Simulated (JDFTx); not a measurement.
```yaml
surface: Ba(111)
bulk: Ba, Fm-3m, lattice of mp-10679 (not re-optimised)
slab: 3 atoms in 3 planes, 1x1, 7.5 Å between the outermost planes
in-plane cell: 4.572 × 4.572 Å, 18.10 Å²
cell_height: 23.5 Å
sampling: 6×6×1 k mesh, Fermi smearing 0.01 Ha, no spin polarisation
```

This isn't the element's usual form at ambient conditions.

All numbers are PBE, GBRV ultrasoft potentials, plane waves to 20/100 Ha results from JDFTx (a modified build), not measurements. Vacuum. The outer atoms relax from bulk positions, keeping the cell's symmetry; the lattice is not PBE's own optimum in this code, and that strain can shift the moves by a few hundredths of an ångström. Input:

```
lattice \
  8.6392206539 4.3196103175 0.0000000000 \
  0.0000000000 7.4817845486 0.0000000000 \
  0.0000000000 0.0000000000 44.4085639287
coords-type Lattice
ion Ba 0.6666666670 0.6666666670 -0.1588408520 1
ion Ba 0.3333333330 0.3333333330 0.0000000000 0
ion Ba 0.0000000000 0.0000000000 0.1588408520 1
ion-species pseudo/ba_pbe_v1.upf
elec-cutoff 20 100
elec-ex-corr gga-PBE
coulomb-interaction Slab 001
coulomb-truncation-embed 0 0 0
kpoint-folding 6 6 1
elec-smearing Fermi 0.01
lcao-params 10
elec-n-bands 24
electronic-scf nIterations 100 energyDiffThreshold 1e-07
ionic-minimize nIterations 10 energyDiffThreshold 1e-5 knormThreshold 4e-4
dump-name vac.$VAR
dump End State Ecomponents EigStats BandEigs Forces ElecDensity IonicPositions Fillings Kpoints Dtot
```

Task: How far do the free atoms of the upper face move along the normal, and how much energy is released?

Result: Ba (atom 3) -0.07 Å (positive: outward). The free energy falls by 0.006 eV per cell, 3 mJ/m².
